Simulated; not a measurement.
CaSe:
```yaml
crystal:
  lattice:
    - [0.00000, 2.96743, 2.96743]
    - [2.96743, 0.00000, 2.96743]
    - [2.96743, 2.96743, 0.00000]
  atoms:
    - { symbol: Ca, position: [0.00000, 0.00000, 0.00000] }
    - { symbol: Se, position: [0.50000, 0.50000, 0.50000] }
```

Relaxed with r²SCAN.

### Question
Give charges and volumes of the independent atoms from Bader basins, DFT-r²SCAN with PAW potentials.

### Answer


```
atom  Bader charge (e)  Bader volume (Å³)
----  ----------------  -----------------
Ca1              +1.51               13.9
Se2              -1.51               38.4
```

Space group Fm-3m (rock salt). The r²SCAN relaxation kept the symmetry of its start; phonons on a q-mesh show no instability.

Potentials: the later of the program's two PAW sets.
